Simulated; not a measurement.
In DFT-r²SCAN with PAW potentials, SiS₂ in the orthorhombic phase (Ibam; Si on 4a, S on 8j) relaxes to a = 5.801 Å, b = 9.905 Å, c = 5.546 Å. Si has 4 nearest neighbours from 2.13 Å (tetrahedral); S has 2 nearest neighbours from 2.13 Å (bent). Against the elements it lies at -0.76 eV/atom, with no fitted shifts.

The Kohn–Sham gap is 3.30 eV (indirect).

The r²SCAN relaxation kept the symmetry of its start. A crystal of weakly bound chains computed without a dispersion correction: the cell and the soft elastic constants depend strongly on that. The references are the lowest solids computed at this level, not always the standard phases.

Potentials: the earlier of the program's two PAW sets.
